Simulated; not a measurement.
Input file of a DFT run on AcN with the program:

```yaml
crystal:
  lattice:
    - [4.3058219022, 1.0e-10, 0.0]
    - [-2.1529109512, 3.7289511515, 0.0]
    - [0.0, 0.0, 7.0519421308]
  atoms:
    - { symbol: Ac, position: [0.6666666667, 0.3333333333, 0.0] }
    - { symbol: Ac, position: [0.3333333333, 0.6666666667, 0.5] }
    - { symbol: "N", position: [0.6666666667, 0.3333333333, 0.6252] }
    - { symbol: "N", position: [0.3333333333, 0.6666666667, 0.1252] }
basis:
  ecutwfc: 600
  ecutrho_ratio: 5
kpoints:
  mp_grid: { grid: [6, 6, 4] }
hamiltonian:
  xc: pbesol
scf:
  occupations: { method: gaussian, width: 0.05 }
output:
  forces: true
  stress: true
  eigenvalues: true
relax:
  f_tol: 0.04
  max_steps: 40
  cell: { stress_tol: 0.4, fix: [volume] }
```

The start was a prototype's sites filled with these elements, not a measured cell.

Task: What will the run give?

Result: Energy lowered by 12.8 meV/atom, pressure -9.5 GPa, gap on the mesh 0.13 eV (close to the smearing width) (PBEsol, scalar-relativistic).

Output, machine lines left out:

```
Pseudopotentials: kind: paw
Pseudopotential: Ac, paw, valence charge 21, recommended cutoff 590 eV (normal), Ac.paw
Pseudopotential: N, paw, valence charge 5, recommended cutoff 420 eV (normal), N.paw
Crystal: 4 atoms, lattice volume = 113.227 Å³
Basis set: ecut = 600 eV, 3791 PW (Γ), exchange–correlation on 80×80×128 points (8 copies of the dense FFT grid, shifted against one another)
Bands: 32, of which v1, the nominal top of the filled ones, is band 26 counted from 1 (25 counted from 0)
Symmetry: 12 space group operations
Space group: P63mc (ITA 186), of the structure as read, at distance tolerance 4.8e-5 Å
k-points: 21 of 144 (time reversal used)
Initial density: superposition of atomic densities (chi_scale 0.1, normalization cell, long waves kept (reshape's long-wave potential 0.00 eV rms))
Initial wavefunctions: pseudopotential atomic-orbital guess
Functional: x = pbesol(κ = 0.804, μ = 0.12346), c = pbesol(β = 0.046)
```

SCF trace (energy estimate counted from the last row; the run made several SCF loops, for ionic steps, more bands or searches for a lower state, numbered loop.iteration):
```tsv
iteration	ΔE (eV)	density residual (eV)
1.1	-0.701	2.70e0
1.2	-0.184	9.49e-1
1.3	0.060	1.45e-2
1.4	0.052	1.30e-3
1.5	0.051	8.35e-5
1.6	0.051	6.96e-6
1.7	0.051	2.25e-7
1.8	0.051	1.14e-8
2.1	0.009	7.54e-2
2.2	0.021	2.16e-2
2.3	0.022	1.28e-2
2.4	0.023	3.31e-4
2.5	0.023	1.27e-5
…	…	…
5.2	2.6e-05	1.90e-7
5.3	8.0e-06	4.50e-8
5.4	1.0e-06	1.03e-8
5.5	0.000	5.03e-10
```

```
SCF converged after 5 iterations
Free energy (F): -32477.663998 eV
E sigma→0 (E₀):  -32477.663945 eV
Entropy (-TS):   -0.000106 eV (-0.026 meV/atom)
Fermi energy:    9.545958 eV
--- Per-component energies (eV) ---
  E_band       = -1324.191604
  E_kinetic    = 1041.405993
  E_local      = -7571.432425  (includes V_loc(G=0)·N_el)
  E_nonlocal   = 1359.299458
  E_hartree    = 2676.311032
  E_xc         = -1343.405585
  E_vxc        = -595.342932  (∫ρ·V_xc dr)
  E_paw        = -23201.147849  (= ΣΔE_a)
  E_vpaw       = -910.744728  (= ΣTr[D̂ρ^β])
  E_aug_tail   = 0.001327  (compensation charges beyond the density's cutoff)
  E_ewald      = -5439.227658
  E_core_change = 0.531815  (= ΣΔE_core)
  E_smearing   = -0.000106  (= −TS)
--- Forces (eV/Å), atoms counted from 1 ---
  atom   1  Ac     0.00000000     0.00000000    -0.01096974
  atom   2  Ac     0.00000000     0.00000000    -0.01096974
  atom   3  N      0.00000000     0.00000000     0.01097843
  atom   4  N      0.00000000     0.00000000     0.01097843
--- Stress (GPa, compression-positive) ---
       -9.450014       0.000000       0.000000
        0.000000      -9.450014       0.000000
        0.000000       0.000000      -9.572088
  P = ⅓ Tr σ = -9.4907 GPa (-94.907 kbar)
--- Band table (eV; the first three rows and the last of 21) ---
  k-point 0: bands = ["-63.4887", "-63.4887", "-63.4887", "-63.4887", "-63.4817", "-63.4816", "-63.4728", "-63.4728", "-63.4728", "-63.4728", "-24.4082", "-24.3568", "-5.2055", "-4.0540", "-4.0540", "-3.8951", "-3.8951", "-3.8452", "-2.1087", "-1.2393", "7.8279", "7.8279", "8.1421", "8.3392", "8.3392", "8.7165", "9.6049", "12.4723", "12.7634", "12.7634", "13.4285", "13.7339"]
  k-point 1: bands = ["-63.4887", "-63.4887", "-63.4887", "-63.4887", "-63.4817", "-63.4816", "-63.4728", "-63.4728", "-63.4728", "-63.4728", "-24.4007", "-24.3644", "-5.0683", "-4.1588", "-4.0312", "-4.0312", "-3.9188", "-3.9188", "-1.8346", "-1.2754", "7.8070", "7.8849", "7.8849", "8.2437", "8.2437", "8.2970", "10.2724", "12.1050", "13.0478", "13.0478", "13.7675", "14.2101"]
  k-point 2: bands = ["-63.4887", "-63.4887", "-63.4887", "-63.4887", "-63.4817", "-63.4817", "-63.4728", "-63.4728", "-63.4728", "-63.4728", "-24.3826", "-24.3826", "-4.6830", "-4.6830", "-3.9754", "-3.9754", "-3.9754", "-3.9754", "-1.4542", "-1.4542", "7.7619", "7.7619", "8.0456", "8.0456", "8.0456", "8.0456", "11.2748", "11.2748", "13.7849", "13.7849", "13.7849", "13.7849"]
  k-point 20: bands = ["-63.4887", "-63.4887", "-63.4887", "-63.4887", "-63.4816", "-63.4816", "-63.4728", "-63.4728", "-63.4728", "-63.4728", "-24.3577", "-24.3577", "-5.2984", "-5.2984", "-4.3461", "-4.3461", "-4.0261", "-4.0261", "-0.6130", "-0.6130", "7.7510", "7.7510", "8.6796", "8.6796", "8.7299", "8.7299", "11.7060", "11.7060", "13.3445", "13.3445", "13.8366", "13.8366"]
--- Relaxed structure (4 steps of the walk, 4 accepted, 1 SCFs on fresh bases) ---
  F+E_penalty+E_count = -32477.66399784 eV   max|allowed force component| = 1.097e-2 eV/Å   (the final SCF, on the basis selected at the relaxed cell)
  cell:  # Å, volume = 113.2274 Å³
    - [4.39396, 0.00000, 0.00000]
    - [-2.19698, 3.80528, 0.00000]
    - [0.00000, 0.00000, 6.77187]
  atoms:
    - { symbol: Ac, position: [0.66667, 0.33333, 0.00806] }
    - { symbol: Ac, position: [0.33333, 0.66667, 0.50806] }
    - { symbol: N, position: [0.66667, 0.33333, 0.61714] }
    - { symbol: N, position: [0.33333, 0.66667, 0.11714] }
```

It took about 70 core-seconds on a shared host.

These numbers lack spin–orbit coupling. A gap on the mesh alone may be smaller, or close, between its points. The k-mesh is coarse, so small energy differences aren't converged.
